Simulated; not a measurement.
AuCu3-type PaBi₃

Method: PBEsol, scalar-relativistic; collinear spin; PAW, 420 eV, 6×6×6 k-mesh, Gaussian smearing of 0.05 eV. The datasets are the program's generated set soft_2.

```yaml
crystal:
  lattice:
    - [4.81343, 0.00000, 0.00000]
    - [0.00000, 4.81343, 0.00000]
    - [0.00000, 0.00000, 4.81343]
  atoms:
    - { symbol: Pa, position: [0.00000, 0.00000, 0.00000] }
    - { symbol: Bi, position: [0.00000, 0.50000, 0.50000] }
    - { symbol: Bi, position: [0.50000, 0.50000, 0.00000] }
    - { symbol: Bi, position: [0.50000, 0.00000, 0.50000] }
```

The cell came from substitution into a structure type; no database entry of this phase was matched, which doesn't show that none exists.

Magnetic state: non-magnetic, site spin moments none.

The cell above was scaled in volume, its shape and atoms being fixed by the lattice's symmetry. Energies are counted from the cell above.

The cell is relaxed to zero pressure at this level.

| V (Å³/atom) | ΔE (meV/atom) | P (GPa) |
| --- | --- | --- |
| 26.77 | ? | ? |
| 27.32 | 2.9 | 1.6 |
| 27.88 | 0.0 | 0.1 |
| 28.44 | 2.3 | -1.4 |
| 29.00 | 9.4 | -2.7 |

Question: Fill in the withheld row.

Answer: ΔE (meV/atom): 11.7, P (GPa): 3.4.

Question: What do the points give for the equilibrium volume, the bulk modulus and its pressure derivative (third-order Birch–Murnaghan)?

Answer: V0 = 27.90 Å³/atom, B0 = 75 GPa, B0′ = 4.5.

B0·V0 = 75.4 GPa × 27.90 Å³ = 13.12 eV/atom sets the scale: near the minimum ΔE ≈ ½ B0 V0 x², with x = V/V0 − 1, and a pressure of 0.8 GPa squeezes the volume by about 1 %. At the ends of the curve: x = −4.1 % predicts 10.9 meV/atom and the run gives 11.7; x = +3.9 % predicts 10.1 meV/atom and the run gives 9.4. Compression costs more and expansion less than the parabola says, since the crystal stiffens as it shrinks; B0′ measures that.

Spin–orbit coupling, which matters for such heavy elements, is left out. The starting moments died out; a magnetic state reached from other starts isn't excluded. The run is a metal.

Time and hardware: 5 of the runs behind this (inputs of 4 atoms) took 3.3 to 6.1 s of wall time each (median 4.1 s), on 4 threads (processor not recorded). The program was a development build.
